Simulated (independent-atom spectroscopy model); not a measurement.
X-ray reflectivity of W / Pt / Al / Si

Simulated: specular X-ray reflectivity by Parratt recursion with Névot-Croce roughness and Henke factors; no beam divergence or background; θ is the grazing angle of incidence, not 2θ. Photon energy 8047.8 eV; layers from the top.

```tsv
layer	density (g/cm³)	thickness (nm)	roughness of its top (nm)
W	18.93	39.1	0.4
Pt	20.93	11.3	0.79
Al	2.48	12.4	0.66
Si	2.33	substrate	0.39
```

```tsv
θ (°)	log₁₀ R
0.07	-0.01
0.09	-0.01
0.11	-0.02
0.13	-0.02
0.15	-0.02
0.17	-0.02
0.19	-0.03
0.21	-0.03
0.23	-0.03
0.25	-0.04
0.27	-0.04
0.29	-0.05
0.31	-0.05
0.33	-0.06
0.35	-0.06
0.37	-0.07
0.39	-0.08
0.41	-0.08
0.43	-0.09
0.45	-0.11
0.47	-0.12
0.49	-0.15
0.51	-0.18
0.53	-0.25
0.55	-0.38
0.57	-0.57
0.59	-0.70
0.61	-0.89
0.63	-0.95
0.65	-1.10
0.67	-1.18
0.69	-1.26
0.71	-1.41
0.73	-1.34
0.75	-1.56
0.77	-1.67
0.79	-1.49
0.81	-1.69
0.83	-1.99
0.85	-1.72
```

The reflectivity stays below one half from 0.55° on. Away from its ends the grid shows 3 minima deeper than 0.02 in log₁₀ R, and log₁₀ R is -1.7 at 0.85°. Above the critical angle this step would barely resolve the fastest fringes.
